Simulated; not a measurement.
Structural layers for micro-resonators

A short materials screen. The pitch of a micro-beam scales with √(E/ρ), and the ratio of shear to bulk modulus hints at brittleness.

The reference row is TiN. A doubly clamped beam 5 μm long and 500 nm thick, first flexural mode, no residual stress.

**Data**

Where the numbers come from: K, G: LDA, elastic tensor, Hill average; density, volume per atom: LDA, relaxed cell.

Definitions used: Pugh ratio k = G/K (over about 0.57 points to brittle, under it to ductile behaviour); E = 9KG/(3K + G); bar speed = √(E/ρ); f = 1.028 √(E/ρ) t/L², in MHz for km/s, nm and μm.

```
crystal                     K (GPa)  G (GPa)  density (g/cm³)  V (Å³/atom)  k = G/K  E (GPa)  bar speed (km/s)  beam frequency (MHz)
--------------------------  -------  -------  ---------------  -----------  -------  -------  ----------------  --------------------
monoclinic HfO2                 203      106            10.48        11.12     0.52    270.9              5.08                   104
TiN (rock salt), reference      320      213             5.66         9.07     0.67    523.0              9.61                   198
sapphire (α-Al2O3)              257      163             4.07         8.32     0.63    403.7              9.96                   205
GaAlN2 (P3m1, hP4)              207      118             4.86        10.64     0.57    297.5              7.82                   161
```

Runs started from generated or typed cells of the structure named: TiN; sapphire. No claim is made that these are known or stable phases: GaAlN2 (P3m1, hP4). Spin–orbit coupling is left out unless named.

**Worked example**

Arithmetic for monoclinic HfO2:

1. k = 106/203 = 0.52
2. E = 9 × 203 × 106/(3 × 203 + 106) = 270.9 GPa
3. bar speed: √(270.9/10.48) = 5.08 km/s
4. f = 1.028 × 5.08 × 500/5² = 104 MHz

**Result**

Ranking by beam frequency, highest first: sapphire (205 ± 9.6) ≈ TiN (198 ± 9.2), GaAlN2 (P3m1, hP4) (161 ± 7.6), monoclinic HfO2 (104 ± 5.0). The ± follows from allowances picked for this note (K 10 %, G 10 %, density 4 %), carried to first order and added in quadrature; ≈ joins neighbours closer than their two ± added in quadrature. On this figure 0 of 3 candidates do clearly better than the reference.

**Caveats**

Polycrystal averages of solids that hold B, C, N, O or Si, with a universal anisotropy index under 0.8. Film stress and anchors shift real frequencies, and Pugh's ratio is a rule of thumb. Where several phases of a formula are at hand, those over 0.1 eV/atom above the lowest were not drawn (by r²SCAN where it compared them, else by the largest value; a layered or molecular lowest phase counts only with a dispersion term); other phases could lie lower still. The rows are a sample and no shortlist: familiar crystals first, some related and some not, whatever their agreement with measurement; tables with many equal figures were not kept. Limits of the draw: G over 60 GPa and over half of K, three elements at most and B, C, N, O or Si among them, no carbonates, anisotropy index under 0.8; for moduli and speeds, an anisotropy index under 2.5, no layered crystals; no unfamiliar magnets, and cubic perovskites only if shown or known to be stable. As a rule kept out of such tables: 4f compounds, open-shell compounds run without a Hubbard term, cells found unstable in the tests at hand, cells close to a higher symmetry, and runs set to a pressure or over 12 % in volume from the crystal's fullest run.
